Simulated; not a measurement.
Cr2CF2:
```xyz
5
Lattice="2.9174 0.0000 0.0000 -1.4587 2.5266 0.0000 0.0000 0.0000 36.0000" Properties=species:S:1:pos:R:3 pbc="T T F"
F      0.0000     0.0000    15.5813
Cr     1.4587     0.8422    16.9209
C      0.0000     0.0000    18.0000
Cr     0.0000     1.6844    19.0791
F      0.0000     0.0000    20.4187
```
The run is spin-polarised.
The layer is periodic in x and y and isolated along z.

Relaxed with PBE.

Question: All from the unnamed program at the PBE level (PAW), unless another level is named. Predict the magnetic order.

Answer: ferromagnetic.

Question: Give the net moment.

Answer: 0.81 μB per atom.

Space group P-3m1 (M2XT2 MXene (hcp sites)-type). The layer was typed in or built on a layer type; whether it exists free-standing was not checked. The cell was relaxed with PBE under the symmetry of its start; its stability against distortions is not shown here. The final state is ferromagnetic, chosen from 4 collinear starts compared on coarse meshes (ties went to the first, and starts can fall back to one state), not a proven ground state. No Hubbard U is applied.

Potentials: the later of the program's two PAW sets.
